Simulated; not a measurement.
Trial structures of Na5BrCl4

Na5BrCl4 was placed in 4 structures, taken from a database of computed structures, borrowed from other compounds or built from prototypes, and relaxed with PBEsol and then r2SCAN+rVV10, symmetry kept. Energies are static, from a final single point; gaps are the least over its mesh and special points. Computed values for non-magnetic cells; some structures come from databases, others from prototypes and may be hypothetical.

| start | ends in | volume (Å³/atom) | energy, r2SCAN+rVV10 (meV/atom) | gap, r2SCAN+rVV10 (eV) | shaken (PBEsol) |
| --- | --- | --- | --- | --- | --- |
| database cell R-3m (10 atoms) | R-3m | 22.36 | 0 | 5.05 | not tested |
| Zn5TeSe4 type (No. 119) | I-4m2 | 29.87 | 133 | 4.81 | not tested |
| Li5SbS4 type (No. 71) | Immm | 27.24 | 258 | 3.74 | not tested |
| Sr5ZnCd4 type (No. 123) | P4/mmm | 21.14 | 158 | 3.83 | not tested |

Energies count from the lowest cell; the last column tells what a randomly displaced small cell does when relaxed without symmetry, which tests only the distortions that fit it.

Of the symmetric cells the lowest is the one started from database cell R-3m (10 atoms), which ends in R-3m (No. 166), 133 meV an atom below the next (Zn5TeSe4 type (No. 119)). Other structures, not tried here, could lie lower.

The cells in order of energy (the first three):
- database cell R-3m (10 atoms): R-3m, 22.36 Å³ an atom. Na has 6 Cl at 2.80 Å; Na has 3 Cl at 2.80 Å and 3 Br at 2.90 Å; Br has 6 Na at 2.90 Å; Cl has 6 Na at 2.80 Å.
- Zn5TeSe4 type (No. 119): I-4m2, 29.87 Å³ an atom. Na has 2 Cl at 2.67 Å and 2 Br at 2.80 Å; Na has 4 Cl at 2.66 Å; Br has 4 Na at 2.80 Å; Cl has 4 Na at 2.66–2.67 Å; Cl has 4 Na at 2.66 Å.
- Sr5ZnCd4 type (No. 123): P4/mmm, 21.14 Å³ an atom. Na has 4 Cl at 3.00 Å and 4 Br at 3.08 Å; Na has 8 Cl at 3.00 Å; Br has 8 Na at 3.08 Å; Cl has 8 Na at 3.00 Å.

The lowest symmetric cell:
```xyz
10
Lattice="1.9924 1.1503 16.2607 -1.9924 1.1503 16.2607 0.0000 -2.3006 16.2607" Properties=species:S:1:pos:R:3 pbc="T T T"
Na    0.0000    0.0000   19.4430
Na    0.0000    0.0000    0.0000
Na    0.0000    0.0000   29.3390
Na    0.0000    0.0000   38.8837
Na    0.0000    0.0000    9.8983
Br    0.0000    0.0000   24.3910
Cl    0.0000    0.0000   44.0100
Cl    0.0000    0.0000   14.6686
Cl    0.0000    0.0000   34.1134
Cl    0.0000    0.0000    4.7720
```

Spin-orbit coupling is left out.

Wall-clock times with 10 atoms in the input: r2SCAN+rVV10 single point (4 runs), 24 to 96 s each; PBEsol relaxation (4 runs), 8.9 s to 2.8 min each; r2SCAN+rVV10 relaxation (4 runs), 56 s to 3 min each. They ran on 4 threads of various Arm Neoverse processors. Launch command: `dft run input.yaml --threads 4 --pin off --max-ram 4608MiB --backend cpu --events-out ev --progress --plain --runs-dir out`. The times give a sense of scale, and aren't a controlled comparison. The hosts were shared with other jobs. The program was a development build.
